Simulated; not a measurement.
# LaH20, one structure, two calculations

Cell: a computed structure from the Materials Project (it need not be an observed phase), its atoms then relaxed with PBE in this cell.

Space group R-3m:H (No. 166); a = 7.3108, c = 13.1063 Å, γ = 120.00°.

```
site  Wyckoff  site symmetry       x       y       z
  La       3a            -3m  0.0000  0.0000  0.0000
  H2       6c             3m  0.0000  0.0000  0.1713
  H4      18h             .m  0.8375  0.1625  0.4286
 H10      18h             .m  0.7922  0.5844  0.4707
 H16      18f             .2  0.1149  0.3333  0.3333
```

One atom of each set is listed; the run and its k-mesh use a cell of 21 atoms with edges of 6.07, 6.07, 6.07 Å.

First run. Method: Kohn–Sham DFT, PBE, plane waves and PAW, scalar-relativistic, 420 eV cutoff, Γ-centred 6×6×6 k-points, Fermi–Dirac smearing 0.05 eV.

```
site  V_zz (10²¹ V/m²)     η
  La             -31.6  0.00
  H2              0.21  0.00
  H4              2.34  0.11
 H10              1.95  0.18
 H16              3.06  0.02
```

Second run. The same atoms and settings, except that the cutoff is 550 eV.

Problem. Given the first result, estimate the second.

Solution. 

| site | V_zz | η | change of V_zz |
| --- | --- | --- | --- |
| La | -31.5 | 0.00 | +0.03 |
| H2 | 0.21 | 0.00 | 0.00 |
| H4 | 2.34 | 0.11 | 0.00 |
| H10 | 1.94 | 0.18 | -0.01 |
| H16 | 3.06 | 0.02 | 0.00 |

No V_zz moves by more than 0.03.

The run finds no gap above 0.1 eV (a metal, or nearly one), so the gradients can move by 10 % or more with the k-mesh. Without spin–orbit coupling (the program notes it for La) the gradients can shift by some per cent, and by up to a factor of two, as the program warns.

Of two timed runs behind this (inputs of 21 atoms), the shorter took 45 s of wall time and the longer 73 s, on 2 threads of Intel Xeon at 2.5 GHz (Skylake/Cascade Lake). Launch command: `dft run input.yaml --threads 2 --pin off --max-ram 5120MiB --backend cpu --events-out ev --progress --plain --runs-dir out`. The hosts were shared with other jobs. The program was a development build.
